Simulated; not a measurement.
Given:

ZnS:
```cif
data_S2Zn2
_chemical_formula_sum 'Zn2 S2'
_space_group_name_H-M_alt 'P 1'
_space_group_IT_number 1
_cell_length_a 3.56492
_cell_length_b 3.56492
_cell_length_c 5.81647
_cell_angle_alpha 90.000
_cell_angle_beta 90.000
_cell_angle_gamma 120.000
loop_
_space_group_symop_operation_xyz
  'x, y, z'
loop_
_atom_site_label
_atom_site_type_symbol
_atom_site_fract_x
_atom_site_fract_y
_atom_site_fract_z
_atom_site_occupancy
Zn1 Zn 0.00000 0.00000 0.00000 1
Zn2 Zn 0.00000 0.00000 0.50000 1
S1 S 0.33333 0.66667 0.25000 1
S2 S 0.66667 0.33333 0.75000 1
```

This is the PBEsol-relaxed structure.

Q: All from PBEsol in a plane-wave PAW code, unless another level is named. Give the band gap.

A: 0.27 eV (indirect).

Q: Next, the HSE06 gap on the PBEsol cell?

A: 1.49 eV.

Q: Next, the electron effective mass?

A: 0.20, 0.30, 0.30 mₑ (principal values).

Q: Predict the smallest direct gap on the standard path.

A: 1.76 eV.

Q: Next, the weight of the conduction-edge state by species (Voronoi cells)?

A: Zn 77 %, S 23 %.

Q: Predict the conduction-band minimum.

A: at K (2 equivalent valleys).

Space group P6_3/mmc (NiAs type). The start of the workflow was typed in or built on a structure type; neither database checked (COD, Materials Project) lists it. It is not the phase usual at ambient conditions (space group No. 186, 216). The PBEsol relaxation kept the symmetry of its start; phonons on a q-mesh show weakly imaginary modes.

Potentials: the earlier of the program's two PAW sets. The files were generated under PBE; for other functionals the program regenerates the frozen cores, and for LDA and PBEsol the local potential too.
